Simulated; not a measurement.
With plane-wave PAW r²SCAN, ZrW2 in the cubic Laves (MgCu2 type) structure (Fd-3m) relaxes to a = 7.630 Å. Against the elements it lies at -0.14 eV/atom, with no fitted shifts.

Electronic character: metallic (no gap).

The workflow started from a Materials Project entry (that database holds measured and hypothetical structures alike); the Crystallography Open Database files this formula in space group No. 227, but the cells were not matched. Whether it is the stable phase at ambient conditions was not checked. The r²SCAN relaxation kept the symmetry of its start; its stability against distortions is not shown here. The run is not spin-polarised. The references are the lowest solids computed at this level, not always the standard phases. Spin–orbit coupling is left out wherever it is not named.

Potentials: the later of the program's two PAW sets.
